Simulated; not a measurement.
Input:

KTaO$_{3}$:
```cif
data_KO3Ta
_chemical_formula_sum 'K1 Ta1 O3'
_space_group_name_H-M_alt 'P 1'
_space_group_IT_number 1
_cell_length_a 3.99013
_cell_length_b 3.99013
_cell_length_c 3.99013
_cell_angle_alpha 90.000
_cell_angle_beta 90.000
_cell_angle_gamma 90.000
loop_
_space_group_symop_operation_xyz
  'x, y, z'
loop_
_atom_site_label
_atom_site_type_symbol
_atom_site_fract_x
_atom_site_fract_y
_atom_site_fract_z
_atom_site_occupancy
K1 K 0.00000 0.00000 0.00000 1
Ta1 Ta 0.50000 0.50000 0.50000 1
O1 O 0.00000 0.50000 0.50000 1
O2 O 0.50000 0.50000 0.00000 1
O3 O 0.50000 0.00000 0.50000 1
```

This is the r²SCAN-relaxed structure.

Task: All from DFT-r²SCAN with PAW potentials, unless another level is named. Give the Born charges (a third of the trace).

Result: K +1.13, Ta +8.56, O -3.23 e.

Task: And the Bader charges?

Result: K +0.84, Ta +3.04, O -1.29 e.

Task: Next, the electronic dielectric constant ε∞ (DFPT)?

Result: 4.91.

Space group Pm-3m (cubic perovskite). The cell was relaxed with r²SCAN under the symmetry of its start; phonons on a q-mesh show weakly imaginary modes. No spin polarisation was allowed. Scalar-relativistic: spin–orbit coupling is off unless named, which matters more the heavier the elements.

Potentials: the later of the program's two PAW sets.
